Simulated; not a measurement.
# Computed energy against volume: FeW2B2 (space group Immm)

FeW₂B₂ (space group Immm)

```xyz
5
Lattice="-1.5611 2.3136 3.5767 1.5611 -2.3136 3.5767 1.5611 2.3136 -3.5767" Properties=species:S:1:pos:R:3 pbc="T T T"
Fe     0.0000     0.0000     0.0000
B      0.0000     0.9165     3.5767
B      1.5611     1.3971     0.0000
W      0.0000     2.3136     1.4508
W      1.5611     0.0000     2.1259
```

E(V) scan at fixed shape, V₀ the volume above. The atoms relax within the cell's symmetry.

All values below come from r2SCAN (plane waves to 500 eV, PAW, scalar-relativistic). k mesh 13×13×13 (Γ-centred), Fermi-Dirac smearing 0.05 eV. E stands for the smeared free energy. Compression counts positive. With the shape held, the modulus is that of even scaling; a crystal free to change shape is softer. FeW2B2 was relaxed with its symmetry unable to fall. Relaxed FeW2B2 ends ferromagnetic. Spin-orbit coupling is left out, though W is heavy. This structure of FeW2B2 comes from the Materials Project and wasn't matched to a measured cell, so whether it has been observed is unchecked. The magnetic order is the one the run started from; other orders were not tried. The zero of ΔE is the relaxed starting cell.

```
V (Å³/cell)  ΔE (meV/atom)  P (GPa)  moment (μB/cell)
-----------  -------------  -------  ----------------
48.57                   42     23.0              1.30
49.09                   29     18.6              1.35
49.61                   18     14.5              1.40
50.12                   10     10.6              1.44
50.64                    4      6.9              1.48
51.16                    1      3.3              1.52
51.67                    0      0.0              1.56
52.19                    1     -3.1              1.60
52.71                    4     -6.1              1.64
53.22                    9     -8.9              1.69
53.74                   15    -11.4              1.74
54.26                   24    -13.9              1.79
54.77                   33    -16.2              1.84
```

Summary:

* **Pressure at the smallest volume**: 23.0 GPa
* **Energy cost of the largest compression**: 42 meV/atom
* **Energy cost of the largest expansion**: 33 meV/atom
* **Bulk modulus at fixed cell shape B₀ (third-order Birch-Murnaghan fit)**: 321 GPa
* **Pressure derivative B₀′ (fit)**: 4.8
* **Equilibrium volume of the fit**: 10.33 Å³/atom
* **Pressure for 5 % compression (fit)**: 18.6 GPa

(A scan under strain: stresses follow from slopes of the energy per volume, elastic moduli from its curvatures.)
